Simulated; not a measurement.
Input file for the program:

Input:
```yaml
crystal:
  lattice:
    - [3.2470429408, 0.0, 0.0]
    - [-1.6235214704, 2.8120216739, 0.0]
    - [0.0, 0.0, 6.9227699949]
  atoms:
    - { symbol: B, position: [0.5, 0.0, 0.5] }
    - { symbol: B, position: [0.0, 0.5, 0.1666666667] }
    - { symbol: B, position: [0.5, 0.5, 0.8333333333] }
    - { symbol: P, position: [0.5, 0.0, 0.0] }
    - { symbol: P, position: [0.0, 0.5, 0.6666666667] }
    - { symbol: P, position: [0.5, 0.5, 0.3333333333] }
kpoints:
  mp_grid: { grid: [14, 14, 6] }
basis: { xc_grid: 2 }
hamiltonian:
  xc: pbe
  dispersion: d3bj
  pseudopotentials: { paw: { folder: ./paw }, kind: paw }
scf:
  occupations: { method: gaussian, width: 0.05 }
relax:
  f_tol: 0.01
  max_steps: 60
  cell: { stress_tol: 0.03 }
output: { eigenvalues: true }
```

Output (shortened):

```
Pseudopotential: B, paw, valence charge 3
Pseudopotential: P, paw, valence charge 5
Functional definition: PBE
Crystal: 6 atoms, lattice volume = 63.210 Å³
Basis set: ecut = 420 eV, 1259 PW (Γ), exchange–correlation on 48×48×96 points (8 copies of the dense FFT grid, shifted against one another)
Bands: 18, of which v1, the nominal top of the filled ones, is band 12 counted from 1 (11 counted from 0)
Symmetry: 12 space group operations
Space group: P6222 (ITA 180), of the structure as read, at distance tolerance 4.0e-5 Å
k-points: 96 of 1176 (time reversal used)
SCF iter   1: F=—  HF=-2737.897082 eV  |F-HF|=—  |Δ(HF+E_count)|=         —  Δρ=8.56e-2  dr2=4.73e0  ethr=3.10e-3  ⟨swp⟩=6.6  Hψ=10902  notcnv=0
preconditioner: auto → none
SCF iter   2: F=—  HF=-2736.590312 eV  |F-HF|=—  |Δ(HF+E_count)|=    1.31e0  Δρ=3.03e-2  dr2=4.24e-1  ethr=3.10e-3  ⟨swp⟩=3.0  Hψ=4127  notcnv=0  defer=159
SCF iter   3: F=—  HF=-2736.484376 eV  |F-HF|=—  |Δ(HF+E_count)|=   1.06e-1  Δρ=5.50e-3  dr2=1.05e-2  ethr=1.77e-3  ⟨swp⟩=3.0  Hψ=3128  notcnv=0  defer=159
SCF iter   4: F=—  HF=-2736.482887 eV  |F-HF|=—  |Δ(HF+E_count)|=   1.49e-3  Δρ=3.44e-4  dr2=4.69e-5  ethr=4.38e-5  ⟨swp⟩=1.0  Hψ=1580  notcnv=0  defer=159
SCF iter   5: F=—  HF=-2736.482939 eV  |F-HF|=—  |Δ(HF+E_count)|=   5.21e-5  Δρ=7.94e-5  dr2=1.72e-6  ethr=1.95e-7  ⟨swp⟩=2.0  Hψ=2882  notcnv=0  defer=158
SCF iter   6: F=-2736.482940 eV  HF=-2736.482940 eV  |F-HF|=5.90e-9  |Δ(HF+E_count)|=   4.30e-7  Δρ=6.73e-6  dr2=2.15e-8  ethr=4.17e-10  ⟨swp⟩=12.1  Hψ=9754  notcnv=0
SCF 1 converged in 6 iterations: F = -2736.482940 eV  dr2 = 2.15e-8
relax step   1: F+E_penalty+E_count = -2736.48293975 eV  Δ(F+E_penalty+E_count) = +0.000e0 eV  max|allowed force component| = 2.467e-17 eV/Å  Δτ_max = 0.0000 Å  P = +0.030 GPa  Ω = 63.210 Å³  (6 SCF iters, dr2 threshold 1.00e-7 eV, accepted)
Crystal: 6 atoms, lattice volume = 63.216 Å³
iter 1 solved again at ethr=5.06e-10 eV; its pass at ethr=3.10e-3 eV (dr2=1.21e-7 eV) is discarded
SCF iter   1: F=—  HF=-2736.482921 eV  |F-HF|=—  |Δ(HF+E_count)|=         —  Δρ=1.43e-5  dr2=1.03e-7  ethr=5.06e-10  ⟨swp⟩=2.3  Hψ=11533  notcnv=0
preconditioner: auto → none
SCF iter   2: F=—  HF=-2736.482938 eV  |F-HF|=—  |Δ(HF+E_count)|=   1.74e-5  Δρ=5.92e-6  dr2=1.00e-8  ethr=4.28e-10  ⟨swp⟩=2.3  Hψ=2744  notcnv=0
iter 3 did not close the SCF: its close was put off for the readings that it lacked (scf_convergence_deferred on its scf_iter line)
SCF iter   3: F=-2736.482938 eV  HF=-2736.482938 eV  |F-HF|=4.86e-10  |Δ(HF+E_count)|=   4.82e-9  Δρ=1.63e-6  dr2=7.01e-10  ethr=4.17e-11  ⟨swp⟩=2.0  Hψ=2837  notcnv=0
iter 4 did not close the SCF: its close was put off for the readings that it lacked (scf_convergence_deferred on its scf_iter line)
SCF iter   4: F=-2736.482938 eV  HF=-2736.482938 eV  |F-HF|=0.00e0  |Δ(HF+E_count)|=  5.30e-10  Δρ=6.62e-8  dr2=1.30e-12  ethr=2.92e-12  ⟨swp⟩=2.0  Hψ=2880  notcnv=0
iter 5 did not close the SCF: its close was put off for the readings that it lacked (scf_convergence_deferred on its scf_iter line)
SCF iter   5: F=-2736.482938 eV  HF=-2736.482938 eV  |F-HF|=0.00e0  |Δ(HF+E_count)|=  9.09e-13  Δρ=1.40e-8  dr2=5.64e-14  ethr=1.00e-12  ⟨swp⟩=1.0  Hψ=1728  notcnv=0
iter 6 did not close the SCF: its close was put off for the readings that it lacked (scf_convergence_deferred on its scf_iter line)
SCF iter   6: F=-2736.482938 eV  HF=-2736.482938 eV  |F-HF|=4.55e-13  |Δ(HF+E_count)|=  4.55e-13  Δρ=1.12e-9  dr2=3.42e-16  ethr=1.00e-12  ⟨swp⟩=1.0  Hψ=1728  notcnv=0
SCF iter   7: F=-2736.482938 eV  HF=-2736.482938 eV  |F-HF|=4.55e-13  |Δ(HF+E_count)|=  4.55e-13  Δρ=2.42e-10  dr2=1.75e-17  ethr=1.00e-12  ⟨swp⟩=1.0  Hψ=3840  notcnv=0
SCF 2 converged in 7 iterations: F = -2736.482938 eV  dr2 = 1.75e-17
relax step   2: F+E_penalty+E_count = -2736.48293829 eV  Δ(F+E_penalty+E_count) = +1.451e-6 eV  max|allowed force component| = 3.947e-16 eV/Å  Δτ_max = 0.0000 Å  P = +0.016 GPa  Ω = 63.216 Å³  energy of the carried Pulay correction = -2.550e-6 eV  (7 SCF iters, accepted)
Crystal: 6 atoms, lattice volume = 63.216 Å³
iter 1 solved again at ethr=6.62e-7 eV; its pass at ethr=3.10e-3 eV (dr2=1.59e-4 eV) is discarded
SCF iter   1: F=—  HF=-2736.482925 eV  |F-HF|=—  |Δ(HF+E_count)|=         —  Δρ=9.27e-7  dr2=3.79e-10  ethr=6.62e-7  ⟨swp⟩=3.0  Hψ=15970  notcnv=0
preconditioner: auto → none
SCF iter   2: F=—  HF=-2736.482942 eV  |F-HF|=—  |Δ(HF+E_count)|=   1.74e-5  Δρ=6.17e-7  dr2=2.37e-10  ethr=1.58e-12  ⟨swp⟩=4.0  Hψ=4414  notcnv=0
SCF iter   3: F=—  HF=-2736.482942 eV  |F-HF|=—  |Δ(HF+E_count)|=  3.91e-11  Δρ=3.75e-7  dr2=6.80e-11  ethr=1.00e-12  ⟨swp⟩=1.2  Hψ=1866  notcnv=0
iter 4 did not close the SCF: its close was put off for the readings that it lacked (scf_convergence_deferred on its scf_iter line)
SCF iter   4: F=-2736.482942 eV  HF=-2736.482942 eV  |F-HF|=9.09e-13  |Δ(HF+E_count)|=  1.82e-12  Δρ=1.03e-7  dr2=3.15e-12  ethr=1.00e-12  ⟨swp⟩=1.0  Hψ=1757  notcnv=0
iter 5 did not close the SCF: its close was put off for the readings that it lacked (scf_convergence_deferred on its scf_iter line)
SCF iter   5: F=-2736.482942 eV  HF=-2736.482942 eV  |F-HF|=1.36e-12  |Δ(HF+E_count)|=  1.36e-12  Δρ=1.25e-8  dr2=6.25e-14  ethr=1.00e-12  ⟨swp⟩=1.0  Hψ=1728  notcnv=0
iter 6 did not close the SCF: its close was put off for the readings that it lacked (scf_convergence_deferred on its scf_iter line)
SCF iter   6: F=-2736.482942 eV  HF=-2736.482942 eV  |F-HF|=0.00e0  |Δ(HF+E_count)|=  9.09e-13  Δρ=7.75e-9  dr2=2.55e-14  ethr=1.00e-12  ⟨swp⟩=1.0  Hψ=1728  notcnv=0
iter 7 did not close the SCF: its close was put off for the readings that it lacked (scf_convergence_deferred on its scf_iter line)
SCF iter   7: F=-2736.482942 eV  HF=-2736.482942 eV  |F-HF|=4.55e-13  |Δ(HF+E_count)|=    0.00e0  Δρ=5.29e-9  dr2=1.25e-14  ethr=1.00e-12  ⟨swp⟩=1.0  Hψ=1728  notcnv=0
SCF iter   8: F=-2736.482942 eV  HF=-2736.482942 eV  |F-HF|=4.55e-13  |Δ(HF+E_count)|=    0.00e0  Δρ=2.61e-9  dr2=3.47e-15  ethr=1.00e-12  ⟨swp⟩=2.8  Hψ=5965  notcnv=0
SCF 3 converged in 8 iterations: F = -2736.482942 eV  dr2 = 3.47e-15
relax step   3: F+E_penalty+E_count = -2736.48294246 eV  Δ(F+E_penalty+E_count) = -4.168e-6 eV  max|allowed force component| = 4.626e-16 eV/Å  Δτ_max = 0.0000 Å  P = +0.016 GPa  Ω = 63.216 Å³  stress off target by 2.33e-2 GPa  SCF on the basis re-selected at …
basis re-selected at this cell: Δ(F+E_penalty+E_count) = -4.168e-6 eV, ΔP = +0.000 GPa vs the last step
the relaxation is at rest under the 12 symmetry operations that the run kept from its start: a minimum is not shown …
SCF converged after 8 iterations
Stability not checked: this state was not tested for a lower state beside it, because too few of the mixer's solves of this state at the end of the SCF gave a …
Free energy (F): -2736.482942 eV
Harris-Foulkes:  -2736.482942 eV  (|F-HF|=4.55e-13)
Internal energy: -2736.482876 eV  (E = F + TS)
E sigma→0 (E₀):  -2736.482909 eV
Entropy (-TS):   -0.000067 eV (-0.011 meV/atom)
Fermi energy:    11.293160 eV
--- Per-component energies (eV) ---
  E_band       = 100.220838
  E_kinetic    = 361.836790
  E_local      = -110.513146  (includes V_loc(G=0)·N_el)
  E_nonlocal   = 120.898293
  E_hartree    = 31.295627
  E_xc         = -320.981992
  E_vxc        = -304.168874  (∫ρ·V_xc dr)
  E_paw        = -1908.632442  (= ΣΔE_a)
  E_vpaw       = -30.423494  (= ΣTr[D̂ρ^β])
  E_aug_tail   = 0.000016  (compensation charges beyond the density's cutoff)
  E_ewald      = -908.249464
  E_disp       = -2.136557  (pairwise vdW)
  E_smearing   = -0.000067  (= −TS)
  E_closure    = 0.000000  (closes the sum)
  Σ components = -2736.482942   (vs F -2736.482942, Δ=0.00e0)
  [band-id]    e_kinetic+e_local+e_nonlocal+2·e_hartree+e_vxc+e_vpaw+e_augmentation_tail = 100.220838   (vs E_band 100.220838, Δ=-2.93e-8)
--- Forces (eV/Å), atoms counted from 1 ---
  atom   1  B      0.00000000     0.00000000     0.00000000
  atom   2  B      0.00000000     0.00000000     0.00000000
  atom   3  B      0.00000000     0.00000000     0.00000000
  atom   4  P      0.00000000     0.00000000     0.00000000
  atom   5  P      0.00000000     0.00000000     0.00000000
  atom   6  P      0.00000000     0.00000000     0.00000000
  max |Σ_I F_I| component: 1.11e-16 eV/Å
--- Stress (GPa, compression-positive) ---
        0.023258       0.000000       0.000000
        0.000000       0.023258       0.000000
        0.000000       0.000000       0.000528
  P = ⅓ Tr σ = 0.0157 GPa (0.157 kbar)
--- Band table (eV; the first three rows and the last of 96) ---
  k-point 0: bands = ["-5.5713", "-2.8561", "-2.8561", "5.0474", "5.0474", "6.6263", "8.9248", "8.9248", "10.0772", "10.0772", "10.4351", "11.3766", "13.7669", "13.7669", "14.4306", "14.4306", "15.1811", "15.1811"]
  k-point 1: bands = ["-5.4947", "-3.6749", "-1.9105", "3.5348", "6.6007", "6.6961", "8.2865", "9.5240", "10.0498", "10.2060", "10.3988", "11.1451", "13.6433", "13.8295", "14.0655", "14.6865", "15.2499", "15.7392"]
  k-point 2: bands = ["-5.2653", "-4.3529", "-0.8881", "2.1577", "6.9041", "7.7132", "8.1035", "9.8828", "10.0950", "10.3051", "10.4627", "10.4792", "13.5207", "13.6574", "14.3002", "14.5660", "15.8332", "15.8943"]
  k-point 95: bands = ["-1.3956", "-0.6359", "-0.5217", "1.0314", "2.9783", "3.3747", "4.9417", "5.0198", "5.4237", "5.5578", "8.1120", "8.4455", "14.3137", "15.1619", "15.7306", "16.0616", "16.1639", "16.5129"]
--- Relaxed structure (2 steps of the walk, 2 accepted, 1 SCFs on fresh bases) ---
  F+E_penalty+E_count = -2736.48294246 eV   max|allowed force component| = 4.626e-16 eV/Å   (the final SCF, on the basis selected at the relaxed cell)
  cell:  # Å, volume = 63.2156 Å³
    - [3.246939258147343, 0.0, 0.0]
    - [-1.6234696290736714, 2.8119318821005983, 0.0]
    - [0.0, 0.0, 6.923813622576011]
  atoms:
    - { symbol: B, position: [0.5, 0.0, 0.49999999999999994] }
    - { symbol: B, position: [-2.7755575615628914e-17, 0.49999999999999994, 0.16666666666666663] }
    - { symbol: B, position: [0.5, 0.49999999999999994, 0.8333333333333331] }
    - { symbol: P, position: [0.5, 0.0, 0.0] }
    - { symbol: P, position: [-2.7755575615628914e-17, 0.49999999999999994, 0.6666666666666665] }
    - { symbol: P, position: [0.5, 0.49999999999999994, 0.33333333333333326] }
```

Cost: roughly 28 core-seconds on shared cores.

Space group P6_222. The start of the workflow was typed in or built on a structure type; neither database checked (COD, Materials Project) lists it. It is not the phase usual at ambient conditions (space group No. 216). Symmetry was held in the PBE+D3(BJ) relaxation; its stability against distortions is not shown here.

Potentials: the earlier of the program's two PAW sets.

The program is a plane-wave DFT code.
